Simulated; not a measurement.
TiAl (L1₀ or tetragonal B2, P4/mmm) under volume change, PBEsol in a plane-wave PAW code, shape and atoms relaxed at each volume.

```
V (Å³/atom)  E − E(relaxed) (meV/atom)  P (GPa)
-----------  -------------------------  -------
14.351                            56.0    13.64
14.824                            23.6     8.41
15.298                             5.6     3.89
15.771                             0.0     0.00
16.244                             5.1    -3.36
16.717                            19.4    -6.26
17.190                            41.7    -8.77
```

Q: What does a third-order Birch–Murnaghan fit give for V₀, B₀ and B′?

A: V₀ = 15.77 Å³/atom, B₀ = 120 GPa, B′ = 3.9.

Symmetry was held in the PBEsol relaxation. The run is not spin-polarised.

Potentials: the earlier of the program's two PAW sets. The files were generated under PBE; for other functionals the program regenerates the frozen cores, and for LDA and PBEsol the local potential too.
